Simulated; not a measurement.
CdTe:
```xyz
2
Lattice="0.0000 3.2449 3.2449 3.2449 0.0000 3.2449 3.2449 3.2449 0.0000" Properties=species:S:1:pos:R:3 pbc="T T T"
Cd     0.0000     0.0000     0.0000
Te     4.8673     4.8673     4.8673
```

Relaxed with PBEsol.

Decompose the optical modes at the zone centre into irreducible representations, and say which are infrared and Raman allowed.

Point group -43m: Γ_opt = T2. Infrared: T2. Raman: T2.

Assign frequencies (DFPT, plane-wave PAW PBEsol; without the LO–TO term).

T2 141 cm⁻¹.

Space group F-43m (zinc blende). The cell was relaxed with PBEsol under the symmetry of its start; of distortions, only those at the zone centre were tested. Scalar-relativistic: spin–orbit coupling is off unless named, which matters more the heavier the elements.

Potentials: the earlier of the program's two PAW sets. The files were generated under PBE; for other functionals the program regenerates the frozen cores, and for LDA and PBEsol the local potential too.
